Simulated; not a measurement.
**AlSn₄P: settings compared**

The input file (plane waves):

```yaml
crystal:
  lattice:
    - [5.033868, 0.0, 0.0]
    - [0.0, 3.286835, 0.0]
    - [0.240138, 0.0, 5.288119]
  atoms:
    - { symbol: Al, position: [0.0, 0.0, 0.0] }
    - { symbol: P, position: [0.5, 0.5, 0.5] }
    - { symbol: Sn, position: [0.69, 0.0, 0.33] }
    - { symbol: Sn, position: [0.31, 0.0, 0.67] }
    - { symbol: Sn, position: [0.774, 0.5, 0.814] }
    - { symbol: Sn, position: [0.226, 0.5, 0.186] }
  symmetry: { tolerance: 0.0003 }
kpoints:
  mp_grid: { grid: [4, 6, 4], shift: [0, 0, 0] }
magnetization:
  spin_polarized: false
scf:
  occupations: { method: cold, width: 0.0438 }
hamiltonian:
  pseudopotentials: { kind: paw }
  xc: r2scan
basis:
  ecutwfc: 500
output:
  forces: true
  stress: true
  eigenvalues: true
```

The command:

```bash
dft run input.yaml --threads 1 --pin off --max-ram 2560MiB --backend cpu --events-out ev --progress --plain --runs-dir out
```

Origin of the cell: a known structure type with other elements, at an estimated volume, so it need not be a known compound.

Output of this run (shortened):

```
SCF iter   1: F=—  HF=-25430.784485 eV  Δρ=8.84e-3  dr2=1.11e-1  dr2_τ=2.18e-1  defer=11
SCF iter   2: F=—  HF=-25430.952301 eV  S|Δr|=    0.00e0  Δρ=4.39e-3  dr2=1.75e-2  dr2_τ=8.39e-4  defer=76
SCF iter   3: F=—  HF=-25430.953067 eV  S|Δr|=    0.00e0  Δρ=1.59e-3  dr2=1.91e-3  dr2_τ=1.14e-4  defer=76
SCF iter   4: F=—  HF=-25430.953682 eV  S|Δr|=    0.00e0  Δρ=3.78e-4  dr2=1.22e-4  dr2_τ=3.80e-6  defer=76
SCF iter   5: F=—  HF=-25430.953755 eV  S|Δr|=    0.00e0  Δρ=1.14e-4  dr2=1.47e-5  dr2_τ=5.20e-7  defer=76
SCF iter   6: F=—  HF=-25430.953763 eV  S|Δr|=    0.00e0  Δρ=3.68e-5  dr2=1.97e-6  dr2_τ=4.35e-8  defer=76
SCF iter   7: F=—  HF=-25430.953764 eV  S|Δr|=    0.00e0  Δρ=1.12e-5  dr2=1.57e-7  dr2_τ=5.47e-9  defer=76
SCF iter   8: F=-25430.953764 eV  HF=-25430.953764 eV  S|Δr|=    0.00e0  Δρ=2.87e-6  dr2=1.01e-8  dr2_τ=1.33e-9
SCF 1 converged in 8 iterations: F = -25430.953764 eV  dr2 = 1.01e-8
SCF converged after 8 iterations
Stability not checked: this state was not tested for a lower state beside it, because cold or Methfessel-Paxton smearing, or corrected tetrahedra, fill the levels in a way that the test cannot read (fill_not_monotonic; […]
Free energy (F): -25430.953764 eV
Harris-Foulkes:  -25430.953764 eV  (|F-HF|=1.33e-9)
Internal energy: -25430.953832 eV  (E = F + TS)
E sigma→0 (E₀):  -25430.953786 eV
Entropy (-TS):   0.000068 eV (0.011 meV/atom)
Fermi energy:    18.960981 eV
--- Per-component energies (eV) ---
  E_band       = 101.911658
  E_kinetic    = 927.870188
  E_local      = -2566.837442  (includes V_loc(G=0)·N_el)
  E_nonlocal   = -75.036711
  E_hartree    = 1907.078019
  E_xc         = -1629.598173
  E_vxc        = -564.603195  (∫ρ·V_xc dr)
  E_paw        = -17688.231501  (= ΣΔE_a)
  E_vpaw       = -1466.898493  (= ΣTr[D̂ρ^β])
  E_aug_tail   = -0.000002  (compensation charges beyond the density's cutoff)
  E_vtau       = 33.263345  (kinetic-family band-sum trace: ∫τ·v_τ [+ j·A + Jᵃ·Aᵃ] dr)
  E_ewald      = -6308.988539
  E_core_change = 2.790329  (= ΣΔE_core)
  E_smearing   = 0.000068  (= −TS)
  Σ components = -25430.953764   (vs F -25430.953764, Δ=0.00e0)
--- Forces (eV/Å), atoms counted from 1 ---
  atom   1  Al     0.000000     0.000000     0.000000
  atom   2  P      0.000000     0.000000     0.000000
  atom   3  Sn     8.657371     0.000000    -7.286943
  atom   4  Sn    -8.657371     0.000000     7.286943
  atom   5  Sn    -0.859703     0.000000     0.443285
  atom   6  Sn     0.859703     0.000000    -0.443285
  max |Σ_I F_I| component: 8.33e-16 eV/Å
--- Stress (GPa, compression-positive) ---
      125.024467       0.000000      -4.873209
        0.000000     168.648073       0.000000
       -4.873209       0.000000     126.300079
  P = ⅓ Tr σ = 139.9909 GPa (1399.909 kbar)
```

The same input was run again with these changes:

1. `basis.ecutrho_ratio` default → 4; `kpoints.mp_grid.shift` [0, 0, 0] → [0.5, 0.5, 0.5]
2. `scf.lower_state_search` default → "off"; `scf.initial_density.chi_scale` default → 0.1
3. `scf.occupations.method` cold → gaussian; `scf.occupations.width` 0.0438 → 0.001; `hamiltonian.xc` r2scan → pbesol
4. `kpoints.mp_grid.kspacing` default → 0.3; `scf.max_iter` default → 60

| run | end | SCF iterations | P (GPa) | max force component (eV/Å) | moment (μB) | ΔE(σ→0) (meV/atom) |
| --- | --- | --- | --- | --- | --- | --- |
| base | converged | 8 | 139.99 | 8.657 | – | 0 |
| 1 | converged | 8 | 141.31 | 8.734 | – | -6.26 |
| 2 | converged | 9 | 139.99 | 8.657 | – | 0.00 |
| 3 | converged | 7 | 133.60 | 8.433 | – | – |
| 4 | input refused | 0 | – | – | – | – |

Energies are compared only where functional, datasets, charge and starting cell are the same.

Caveats of the base run: the given cell is far from equilibrium, with atoms too close or a volume far off; the k mesh is coarse if the cell is a metal.

The base run took 11 s on 1 thread of Intel(R) Xeon(R) 6975P-C (Granite Rapids), with other jobs on the host, peak memory 0.65 GiB, from the program's own first density.
